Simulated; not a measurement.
A starting guess for ZnF2:

```xyz
6
Lattice="4.7048 0.0000 0.0000 0.0000 4.7048 0.0000 0.0000 0.0000 3.1338" Properties=species:S:1:pos:R:3 pbc="T T T"
Zn     0.0000     0.0000     0.0000
Zn     2.3524     2.3524     1.5669
F      1.4227     1.4227     0.0000
F      0.9297     3.7751     1.5669
F      3.2821     3.2821     0.0000
F      3.7751     0.9297     1.5669
```

What pressure and largest force component does the unnamed program at the PBE level (PAW) find here?

5.9 GPa and 0.01 eV/Å.

Cell and atoms are relaxed under the start's symmetry. What changes?

The volume grows by 5.5 % and the energy changes by -11 meV/atom; space group P4_2/mnm. Structure at the end of this first relaxation, on a coarse k-mesh:
```xyz
6
Lattice="4.7997 0.0000 0.0000 0.0000 4.7997 0.0000 0.0000 0.0000 3.1757" Properties=species:S:1:pos:R:3 pbc="T T T"
Zn     0.0000     0.0000     0.0000
Zn     2.3999     2.3999     1.5879
F      1.4609     1.4609     0.0000
F      0.9389     3.8608     1.5879
F      3.3388     3.3388     0.0000
F      3.8608     0.9389     1.5879
```

The PBE relaxation kept the symmetry of its start.

Potentials: the later of the program's two PAW sets.
